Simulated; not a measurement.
**From the elastic tensor of CdPd at 25 GPa (stress–strain coefficients) to moduli and sound speeds**

Theory: DFT PBEsol, scalar-relativistic, plane waves, PAW. Plane waves to 420 eV; Γ-centred k mesh 14×14×12; Fermi-Dirac smearing of 0.15 eV. No spin polarisation.

The structure is tetragonal, space group P4/mmm (No. 123). Conventional cell: a = 2.869 Å, b = 2.869 Å, c = 3.521 Å, α = 90.00°, β = 90.00°, γ = 90.00°. Cd (site symmetry 4/mmm) is surrounded by 8 Pd at 2.69 Å and 4 Cd at 2.87 Å. Around Pd (site symmetry 4/mmm) lie 8 Cd at 2.69 Å and 4 Pd at 2.87 Å.

In a metal, frequencies and elastic constants depend on the k mesh and the smearing, soft modes and shear constants most. Other phases may be more stable at this pressure.

Relaxed-ion constants (GPa, on the Cartesian axes of the calculation):
```
349.8 182.4 247.5   0.0   0.0   0.0
182.4 349.8 247.5   0.0   0.0   0.0
247.6 247.6 296.6   0.0   0.0   0.0
  0.0   0.0   0.0 137.7   0.0   0.0
  0.0   0.0   0.0   0.0 137.7   0.0
  0.0   0.0   0.0   0.0   0.0  77.0
```

Density 12.536 g/cm³; 2 atoms in 28.99 Å³.

The values that follow are for a polycrystal of randomly turned grains, by Hill's mean where one number stands. In a crystal this anisotropic the Voigt and Reuss bounds lie far apart, so Hill's mean and the sound speeds and Debye temperature from it are rough.

With S = C⁻¹: B_V = (C11+C22+C33+2(C12+C13+C23))/9, G_V = (C11+C22+C33−C12−C13−C23+3(C44+C55+C66))/15, 1/B_R = S11+S22+S33+2(S12+S13+S23), 15/G_R = 4(S11+S22+S33−S12−S13−S23)+3(S44+S55+S66); Hill is their mean. Then v_l = √((B+4G/3)/ρ), v_t = √(G/ρ), v_m = [(2/v_t³+1/v_l³)/3]^(−1/3) and Θ = (ħ/k_B)·v_m·(6π²n/V)^(1/3) for n atoms in the volume V; E = 9BG/(3B+G), ν = (3B−2G)/(2(3B+G)) and A^U = 5G_V/G_R + B_V/B_R − 6.

```
Bulk modulus, Voigt / Reuss / Hill          : 261.2 / 261.0 / 261.1 GPa
Shear modulus, Voigt / Reuss / Hill         : 91.7 / 59.6 / 75.7 GPa
Young's modulus                             : 207 GPa
Poisson ratio                               : 0.368
Pugh ratio B/G                              : 3.45
Universal anisotropy index                  : 2.70
Longitudinal and transverse sound speeds    : 5373 and 2457 m/s
Debye temperature from the mean sound speed : 338 K
```

Cost: 1 run of about 6.1 core-minutes, on Arm Neoverse N1 (shared hosts).